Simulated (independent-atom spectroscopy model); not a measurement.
# Electron backscattering and penetration of Sr₃CoRuO₆

Material: Sr₃CoRuO₆, density 5.631 g/cm³ (from a DFT-relaxed cell). Monte Carlo simulation with 6000 electron tracks, free-atom Dirac elastic cross sections and the Joy-Luo stopping power; no straggling, secondaries or channelling.

Input settings:

```yaml
task: "sem"
elements: ["Sr", "Co", "Ru", "O"]
counts: [3, 1, 1, 6]
density: 5.631   # g/cm^3
beam_energy: [3, 7, 20]   # keV
tilt: 30   # deg
```

Beam tilt 30° from the normal.

```
beam (keV)  backscatter coefficient  mean exit energy / beam energy  depth holding 99 % of tracks (nm)  median deposition depth (nm)  radius holding 90 % of exits (nm)
         3                     0.32                            0.69                                 77                            23                                 41
         7                     0.34                            0.70                                290                            84                                160
        20                     0.35                            0.71                               1600                           480                                910
```

Run: 1.1 s of CPU time on 1 thread of Intel(R) Xeon(R) Processor @ 2.60GHz (shared host), peak memory 0.87 GiB.
